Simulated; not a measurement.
# LaP: stiffness from a series of strains

```
CELL_PARAMETERS angstrom
0.00000 3.01250 3.01250
3.01250 0.00000 3.01250
3.01250 3.01250 0.00000
ATOMIC_POSITIONS crystal
La 0.00000 0.00000 0.00000
P 0.50000 0.50000 0.50000
```

Atom numbers follow the list: La1, P2.

The conventional cell has a = 6.025 Å, b = 6.025 Å, c = 6.025 Å, α = 90.00°, β = 90.00°, γ = 90.00°. La (atom 1) is surrounded by 6 P at 3.01 Å. P (atom 2) has 6 La at 3.01 Å as nearest neighbours.

The cell comes from COD entry 1538844, which wasn't checked; take it as a given geometry.

Spin–orbit coupling is left out, though it moves levels of the heavy atoms by tenths of an eV or more.

The calculation used DFT, LDA, all-electron LAPW, scalar-relativistic.

Settings: a Γ-centred 10×10×10 k mesh, Fermi–Dirac smearing of 0.03 eV, basis error target 1 meV/atom, no spin polarisation.

The strain is applied along the Cartesian axes of the cell as listed (the other components stay zero). Fractional coordinates are held (clamped ions).

σ is the change of stress from the unstrained cell, whose pressure is -3.21 GPa (positive in compression); in σ tension is positive, so slopes are stress–strain coefficients at that pressure. In a metal the k mesh adds noise.

Only quantities that a quadratic follows smoothly over the whole series are listed; rougher ones are left out.

```
εxx = εyy  σzz (GPa)  σxx (GPa)
  -0.0200      -0.98      -4.13
  -0.0100      -0.49      -1.93
   0.0000       0.00       0.00
   0.0200       0.93       3.17
```

Fit the series and read off the stiffness at zero strain.

Least-squares fits y = p0 + p1 x + p2 x² to the rows give σzz (GPa): p1 = 47.8, p2 = -57; σxx (GPa): p1 = 182, p2 = -1200. So 2 C12 = 48 GPa and C11 + C12 = 182 GPa.

One run, at εxx = εyy = 0.0100, is withheld. Predict its row.

The fits give 0.47, 1.71; the run gave 0.47, 1.69.

Cost: 5 timed runs behind this (inputs of 2 atoms) took 8.6 to 17 s of wall time each (median 16 s), on one thread of Arm Neoverse V2 or Intel Xeon 6975P-C (Granite Rapids). Launch command: `dft run input.yaml --threads 1 --pin off --max-ram 3072MiB --backend cpu --events-out ev --progress --plain --runs-dir out`. The hosts were shared with other jobs. The program was a development build.
